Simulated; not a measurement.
ZnS in space group P6_3mc (No. 186; Pearson symbol hP16) at seven volumes, r²SCAN in a plane-wave PAW code, shape and atoms relaxed at each. One row is withheld.

| V (Å³/atom) | P (GPa) | gap on the k-mesh (eV) |
|---|---|---|
| 17.808 | ? | ? |
| 18.395 | 5.56 | 3.01 |
| 18.982 | 2.55 | 2.86 |
| 19.570 | 0.00 | 2.72 |
| 20.157 | -2.18 | 2.58 |
| 20.744 | -4.03 | 2.45 |
| 21.331 | -5.61 | 2.33 |

Q: Fit the shown pressures and predict the withheld one.

A: P = (3/2)B₀(x^(7/2) − x^(5/2))[1 + (3/4)(B′ − 4)(x − 1)] with x = (V₀/V)^(2/3). Least squares on the six rows gives V₀ = 19.569 Å³/atom, B₀ = 78.5 GPa, B′ = 4.36. At V = 17.808, x = 1.0649 and P = 9.10 GPa. The run itself gave 9.09 GPa.

Q: Do the same for the gap.

A: A parabola in y = ln(V/V₀) gives E_g = 2.72 + (-4.6)y + (2)y² eV; at y = -0.0943 that is 3.17 eV. The run gave 3.17 eV.

The first step of the workflow began from a Materials Project structure, measured or hypothetical. Its sites differ from those of the usual phase in this space group: another stacking or structure type. The cell was relaxed with r²SCAN under the symmetry of its start; its stability against distortions is not shown here.

Potentials: the later of the program's two PAW sets.
